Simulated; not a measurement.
Relaxed candidate structures of GaSe:

A. Pnnm (No. 58), oP8; a = 5.6867 Å, b = 9.4502 Å, c = 3.8137 Å, α = β = γ = 90.00°; Se 4g (0.835, 0.159, 0.000); Ga 4g (0.070, 0.376, 0.000)

B. P3m1 (No. 156), hP4; a = 3.948 Å, b = 3.948 Å, c = 7.051 Å, α = 90.00°, β = 90.00°, γ = 120.00°; Ga 1a (0.000, 0.000, 0.033); Ga 1b (0.333, 0.667, 0.501); Se 1c (0.667, 0.333, 0.349); Se 1b (0.333, 0.667, 0.840)

C. Fm-3m (No. 225), cF8, rock salt type; a = b = c = 5.4320 Å, α = β = γ = 90.00°; Ga 4a (0.000, 0.000, 0.000); Se 4b (0.500, 0.500, 0.500)

D. F-43m (No. 216), cF8, zinc blende type; a = b = c = 6.0697 Å, α = β = γ = 90.00°; Ga 4a (0.000, 0.000, 0.000); Se 4c (0.250, 0.250, 0.250)

### Question
Put the candidates in order of energy per atom, lowest first, for PBEsol (plane waves to 420 eV, PAW, scalar-relativistic).

### Answer
A (reference, the lowest among the structures calculated here), C (+0.07 eV/atom), B (+0.09 eV/atom), D (+0.30 eV/atom)

### Question
Give each candidate's band gap.

### Answer
No gap: B, C, D. A: 1.26 eV (no spin-orbit coupling).

Probably no minimum, since a slightly shaken restart fell lower: F-43m, cF8, zinc blende type (by 0.21 eV/atom, to P3m1). Each run could gain symmetry but not lose that of its start, so entries can be saddle points. Known forms of GaSe include space group No. 194. That form is not among the structures calculated here. All of these are generated cells (placed on structure types, drawn at random, substituted or restacked) that were not matched to a known phase here. Energies are at zero temperature and pressure, without zero-point motion. The runs use different k-meshes, so differences are rounded accordingly. No spin polarisation in the result.
